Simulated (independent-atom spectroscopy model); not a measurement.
Calculated thin-foil intensities (RBEB ionisation, xraylib yields and rates) for an ideal detector. Only a fixed set of main lines is modelled (Kα, Kβ; from Sc Lℓ, Lη, Lα, Lβ1-4,6,15, Lγ1-3; from Gd Mα and Mβ, which are rough), and Siegbahn partners within 80 eV are merged at their weighted mean. Lines under 0.5 % are left out. Conditions: 60 keV beam, spectrum up to 10 keV.

Q: Every element of the compound shows at least one peak. Which elements are present, and in what ratio?

```
energy (keV)  relative intensity
       0.615                 2.8
       0.628                0.75
       0.705                26.2
       0.718                 7.5
       0.792                 1.5
       1.120                 4.7
       1.155                 1.8
       1.282               100.0
       1.317                42.2
       1.384                 5.9
       4.838                 6.6
       5.263                 2.9
       5.363                0.66
       5.613                 1.1
       6.400                27.6
       7.058                 3.7
```

In this model the signal per atom, relative to the largest, is 0.829 for the peak at 6.400, 1.00 for the peak at 1.282, 0.797 for the peak at 4.838.

A: CeFe₄As₁₂. Assignments: 0.615 Fe Lℓ, 0.628 Fe Lη, 0.705 Fe Lα1,2, 0.718 Fe Lβ1, 0.792 Fe Lβ3,4, 1.120 As Lℓ, 1.155 As Lη, 1.282 As Lα1,2, 1.317 As Lβ1, 1.384 As Lβ3,4, 4.838 Ce Lα1,2, 5.263 Ce Lβ1, 5.363 Ce Lβ3, 5.613 Ce Lβ2,15, 6.400 Fe Kα1,2, 7.058 Fe Kβ1,3. Intensity over signal per atom gives Fe 27.6/0.829 ≈ 33, As 100.0/1.00 ≈ 100, Ce 6.6/0.797 ≈ 8.3, in the ratio 4 : 12 : 1.
